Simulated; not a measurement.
HoBi:
```
HoBi
1.0
    0.00000     3.16033     3.16033
    3.16033     0.00000     3.16033
    3.16033     3.16033     0.00000
Ho Bi
1 1
Direct
  0.00000   0.00000   0.00000
  0.50000   0.50000   0.50000
```
The run started spin-polarised and ended ferromagnetic, with 3.93 μB per cell.

Relaxed with r²SCAN. Special points in fractions of this cell's reciprocal vectors: Γ (0.000, 0.000, 0.000); X (0.500, 0.000, 0.500); U (0.625, 0.250, 0.625); K (0.375, 0.375, 0.750); L (0.500, 0.500, 0.500); W (0.500, 0.250, 0.750).

**Question.** List the band energies nearest the Fermi level at these points for r²SCAN (plane waves, PAW).

**Answer.** In eV from the Fermi level; about four levels below and three above (degenerate sets whole), none deeper than 8.9 eV; points with the same levels are listed once.

```tsv
k	below	above
Γ ↑	-5.62 -5.62 -5.62 -5.62 -4.37 -4.37 -4.37	1.03 1.03 1.03
X ↑	-4.39 -2.92 -0.63 -0.63	0.10 2.78 3.02
U ↑	-4.40 -4.39 -2.66 -2.65 -1.23	1.45 3.62 3.76
L ↑	-4.37 -4.32 -1.68 -1.68	3.31 3.31 3.43
W ↑	-4.39 -4.39 -2.34 -2.34 -2.25	2.82 2.82 3.00
Γ ↓	-2.66 -2.66 -2.66 -0.31 -0.31 -0.31	1.24 1.54 1.54 1.54
X ↓	-2.72 -2.72 -2.69 -0.70 -0.70	0.13 0.35 0.35 0.35
U ↓	-2.69 -2.53 -2.38 -1.10	0.13 0.14 0.20
L ↓	-2.69 -2.69 -2.66 -1.53 -1.53	0.13 0.16 0.16
W ↓	-2.71 -2.71 -2.20 -2.20 -2.00	0.13 0.13 0.17
```

Space group Fm-3m (rock salt). The workflow started from a Materials Project entry (that database holds measured and hypothetical structures alike); the Crystallography Open Database files this formula in space group No. 225, but the cells were not matched. Whether it is the stable phase at ambient conditions was not checked. Symmetry was held in the r²SCAN relaxation; whether a distortion lowers the energy is not shown. Magnetic state: ferromagnetic, the only order run, not a proven ground state. The cell computed holds one magnetic atom, so no antiferromagnetic order was within reach. The 4f shell is in the valence, and the state reached may lie above the lowest one. Other orbital occupations within this spin state were not tried. No Hubbard U is applied. Spin–orbit coupling is left out wherever it is not named.

Potentials: the later of the program's two PAW sets.
